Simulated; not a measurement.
Ag:
```
Ag
1.0
    2.78915     0.00000     0.00000
   -1.39457     2.41547     0.00000
    0.00000     0.00000    26.00000
Ag
1
Direct
  0.00000   0.00000   0.50000
```
The layer is periodic in x and y and isolated along z.

In-plane strain on the PBE-relaxed layer, atoms relaxed; the unnamed program at the PBE level (PAW). Strained cells keep their symmetry and size, so buckling under compression is not allowed; words on stability below refer to the unstrained layer. All rows use a 24×24 k-mesh, on which the work function is not converged: for the unstrained layer, the denser 42×42 mesh of the density of states gives 4.62 eV instead of 4.54 eV. Read the work functions as a trend at fixed mesh.

```tsv
strain x / y (%)	ΔE (meV/atom)	tension xx (N/m)	tension yy (N/m)	work function (eV)
-4 / -4	61.6	-4.16	-4.16	4.40
-2 / -2	___	___	___	___
-1 / 0	1.1	-0.51	-0.31	4.53
0 / 0	0.0	-0.01	-0.01	4.54
1 / 0	0.9	0.44	0.27	4.56
2 / 2	11.5	1.29	1.29	4.60
4 / 4	___	___	___	___
```

**Question.** Some entries are withheld; supply them.

**Answer.** 
- -2 / -2, ΔE (meV/atom): 14.1
- -2 / -2, tension xx (N/m): -1.78
- -2 / -2, tension yy (N/m): -1.78
- -2 / -2, work function (eV): 4.48
- 4 / 4, ΔE (meV/atom): 42.5
- 4 / 4, tension xx (N/m): 2.23
- 4 / 4, tension yy (N/m): 2.23
- 4 / 4, work function (eV): 4.64

Space group P6/mmm (flat triangular-type). The layer was typed in or built on a layer type; whether it exists free-standing was not checked. It is flat by the symmetry kept. The PBE relaxation kept the symmetry of its start; its stability against distortions is not shown here. The run is not spin-polarised.

Potentials: the later of the program's two PAW sets.
